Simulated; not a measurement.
Input file for the unnamed code:

Unnamed-code input:
```yaml
crystal:
  lattice:
    - [0.0, 4.0070683757, 4.0070683757]
    - [4.0070683757, 0.0, 4.0070683757]
    - [4.0070683757, 4.0070683757, 0.0]
  atoms:
    - { symbol: Pr, position: [0.5, 0.5, 0.5] }
    - { symbol: Pr, position: [0.75, 0.75, 0.75] }
    - { symbol: Al, position: [0.125, 0.125, 0.125] }
    - { symbol: Al, position: [0.625, 0.125, 0.125] }
    - { symbol: Al, position: [0.125, 0.125, 0.625] }
    - { symbol: Al, position: [0.125, 0.625, 0.125] }
kpoints:
  mp_grid: { grid: [9, 9, 9] }
hamiltonian:
  xc: r2scan
  pseudopotentials: { kind: paw }
magnetization: { spin_polarized: true }
scf:
  occupations: { method: gaussian, width: 0.1 }
relax:
  f_tol: 0.01
  max_steps: 60
  cell: { stress_tol: 0.008 }
output: { eigenvalues: true, populations: true }
```

Output (shortened):

```
Relaxation: its limit of steps is 60 (relax.max_steps)
Pr: projections on atomic orbitals take those of the free atom [Kr 4d10] 4f3 5s2 5p6 5d0 6s2, of charge +0.00 (hamiltonian.pseudopotentials.projection_atoms) …
Pseudopotentials: kind: paw
Pseudopotential: Pr, paw, valence charge 13
Pseudopotential: Al, paw, valence charge 3
Functional definition: r2SCAN
Crystal: 6 atoms, lattice volume = 128.680 Å³
Basis set: ecut = 500 eV, 3287 PW (Γ), exchange–correlation on 180×180×180 points (64 copies of the dense FFT grid, shifted against one another)
Bands: 36, of which v1, the nominal top of the filled ones, is band 19 counted from 1 (18 counted from 0)
Symmetry: 48 space group operations
Space group: Fd-3m (ITA 227), of the structure as read, at distance tolerance 5.0e-5 Å
k-points: 35 of 729
PAW frozen core: Pr, regenerated for the run's functional
PAW frozen core: Al, regenerated for the run's functional
Initial density: superposition of atomic densities (chi_scale 0.1, normalization cell)
Initial wavefunctions: pseudopotential atomic-orbital guess
Eigensolver: davidson
Functional: x = r2scan, c = r2scan; τ floored in thin density (d = 2e-4 eV/Å³)
Mixer restart at iter 1: flushing history
all-band conjugate gradients solve this SCF's bands
spin=Collinear: Kerker preconditioning applied to the charge; magnetization (m = ρ↑ − ρ↓) channel mixes plain (no charge-response kernel on spin).
Mixer restart at iter 2: flushing history
Mixer restart at iter 4: flushing history
Mixer restart at iter 12: flushing history
Mixer restart at iter 13: flushing history
Mixer restart at iter 14: flushing history
SCF 1 converged in 23 iterations: F = -16062.215170 eV  dr2 = 3.56e-8
relax step   1: F+E_penalty+E_count = -16062.21516967 eV  Δ(F+E_penalty+E_count) = +0.000e0 eV  max|allowed force component| = 3.084e-17 eV/Å  Δτ_max = 0.0000 Å  P =  0.000 GPa  Ω = 128.680 Å³  (23 SCF iters, dr2 threshold 1.00e-7 eV, accepted)
Crystal: 6 atoms, lattice volume = 128.680 Å³
Initial density: handed on by an earlier stage of this run
Starting moments: … this step starts from the density that it was given
Initial wavefunctions: pseudopotential atomic-orbital guess (no wavefunctions were taken with the density)
spin=Collinear: Kerker preconditioning applied to the charge; magnetization (m = ρ↑ − ρ↓) channel mixes plain (no charge-response kernel on spin).
SCF 2 converged in 11 iterations: F = -16062.215170 eV  dr2 = 1.20e-13
relax step   2: F+E_penalty+E_count = -16062.21516971 eV  Δ(F+E_penalty+E_count) = -3.443e-8 eV  max|allowed force component| = 3.161e-17 eV/Å  Δτ_max = 0.0000 Å  P = +0.000 GPa  Ω = 128.680 Å³  stress off target by 1.84e-4 GPa  SCF on the basis re-selected …
the relaxation's final electronic state is not compared with the one that a single-point calculation of its input finds at the relaxed geometry …
SCF converged after 11 iterations
Stability not checked (another_mixer)
Magnetization: 5.3341 μB (21.6670 up, 16.3330 down)
Absolute magnetization: 5.4207 μB (∫|ρ↑−ρ↓|, with the PAW one-centre terms)
Spin contamination: 0.0751 ħ² per cell (⟨S²⟩ above its minimum at these occupations)
Free energy (F): -16062.215170 eV
Harris-Foulkes:  -16062.215170 eV  (|F-HF|=7.28e-12)
Internal energy: -16062.153579 eV  (E = F + TS)
E sigma→0 (E₀):  -16062.184374 eV
Entropy (-TS):   -0.061591 eV (-10.265 meV/atom)
Fermi energy:    10.398948 eV
--- Per-component energies (eV) ---
  E_band       = -26.463030
  E_kinetic    = 770.678604
  E_local      = -1460.927441  (includes V_loc(G=0)·N_el)
  E_nonlocal   = 177.571684
  E_hartree    = 563.562254
  E_xc         = -578.321784
  E_vxc        = -667.637431  (∫ρ·V_xc dr)
  E_paw        = -13226.686607  (= ΣΔE_a)
  E_vpaw       = -5.684943  (= ΣTr[D̂ρ^β])
  E_aug_tail   = -0.000004  (compensation charges beyond the density's cutoff)
  E_vtau       = 32.411979  (kinetic-family band-sum trace: ∫τ·v_τ [+ j·A + Jᵃ·Aᵃ] dr)
  E_ewald      = -2308.002478
  E_core_change = -0.027807  (= ΣΔE_core)
  E_smearing   = -0.061591  (= −TS)
  E_closure    =  0.000000  (closes the sum)
  Σ components = -16062.215170   (vs F -16062.215170, Δ=0.00e0)
--- Forces (eV/Å), atoms counted from 1 ---
  atom   1  Pr     0.00000000     0.00000000     0.00000000
  atom   2  Pr     0.00000000     0.00000000     0.00000000
  atom   3  Al     0.00000000     0.00000000     0.00000000
  atom   4  Al     0.00000000     0.00000000     0.00000000
  atom   5  Al     0.00000000     0.00000000     0.00000000
  atom   6  Al     0.00000000     0.00000000     0.00000000
  max |Σ_I F_I| component: 3.24e-17 eV/Å
--- Stress (GPa, compression-positive) ---
        0.000184       0.000000       0.000000
        0.000000       0.000184       0.000000
        0.000000       0.000000       0.000184
  P = ⅓ Tr σ = 0.0002 GPa (0.002 kbar)
  The stress holds the Pulay correction. Without it, at fixed plane waves, as pw.x and ABINIT print it: P = -0.0093 GPa
  The stress includes an estimate of the error left by incomplete SCF convergence (largest component 0.0000 GPa).
--- Band table (eV; the first three rows and the last of 70) ---
  k-point 0 ↑: bands = ["-26.4820", "-26.2638", "-8.3813", "-8.3813", "-8.3813", "-7.8607", "-7.8607", "-7.8607", "1.1482", "6.5679", "7.4154", "7.4154", "7.4154", "7.8345", "7.8345", "8.0732", "8.0732", "8.0732", "10.0430", "10.0430", "10.0430", "10.3683", …
  k-point 1 ↑: bands = ["-26.4771", "-26.2688", "-8.3925", "-8.3925", "-8.3885", "-7.8598", "-7.8491", "-7.8491", "1.2569", "6.0188", "7.0621", "7.0621", "7.5466", "8.0757", "8.0757", "8.3567", "8.3567", "8.3887", "10.0388", "10.0388", "10.0457", "10.3667", …
  k-point 2 ↑: bands = ["-26.4637", "-26.2825", "-8.4189", "-8.4189", "-8.4090", "-7.8543", "-7.8216", "-7.8216", "1.5636", "5.2024", "6.6878", "6.6878", "7.2884", "8.2132", "8.2132", "9.0613", "9.0613", "9.4041", "10.0297", "10.0297", "10.0526", "10.3625", …
  k-point 34 ↓: bands = ["-25.1721", "-25.1418", "-7.6547", "-7.6267", "-7.2628", "-7.1565", "-6.7701", "-6.7538", "3.0381", "3.4316", "6.0998", "6.3930", "8.7563", "8.8345", "9.2121", "9.6816", "10.7142", "11.2744", "12.0041", "12.0043", "12.4743", …
  band table: 36 of 36 bands, residual norms ≤ 1.0e-3 eV
--- Relaxed structure (1 steps of the walk, 1 accepted, 1 SCFs on fresh bases) ---
  F+E_penalty+E_count = -16062.21516971 eV   max|allowed force component| = 3.161e-17 eV/Å   (the final SCF, on the basis selected at the relaxed cell)
to start a new deck from the relaxed geometry:
  cell:  # Å, volume = 128.6798 Å³
    - [0.0, 4.0070683757, 4.0070683757]
    - [4.0070683757, 0.0, 4.0070683757]
    - [4.0070683757, 4.0070683757, 0.0]
  atoms:
    - { symbol: Pr, position: [0.5, 0.5, 0.5] }
    - { symbol: Pr, position: [0.75, 0.75, 0.75] }
    - { symbol: Al, position: [0.125, 0.125, 0.125] }
    - { symbol: Al, position: [0.6250000000000001, 0.125, 0.12499999999999994] }
    - { symbol: Al, position: [0.125, 0.125, 0.6250000000000001] }
    - { symbol: Al, position: [0.125, 0.6250000000000001, 0.12499999999999994] }
--- Löwdin populations: 6 sites ---
  site symbol       q [e]    m [muB]
     0     Pr     13.1606     2.6596
     1     Pr     13.1606     2.6596
     2     Al      2.8837    -0.0012
     3     Al      2.8837    -0.0012
     4     Al      2.8837    -0.0012
     5     Al      2.8837    -0.0012
  spilling = 0.003791 (of n_electrons = 38.000000)
```

Cost: roughly 2.4 core-minutes on shared cores.

The first step of the workflow began from a Materials Project structure, measured or hypothetical; the Crystallography Open Database copy checked does not list it. Its standing as an ambient phase is unchecked. Symmetry was held in the r²SCAN relaxation; its stability against distortions is not shown here. The run started spin-polarised, from site moments left out of the input above, and ended ferromagnetic, the only order run, not a proven ground state. The 4f shell is in the valence, and the state reached may lie above the lowest one. No Hubbard U is applied. Spin–orbit coupling is left out wherever it is not named.

Potentials: the later of the program's two PAW sets.

The unnamed code is a plane-wave DFT program.
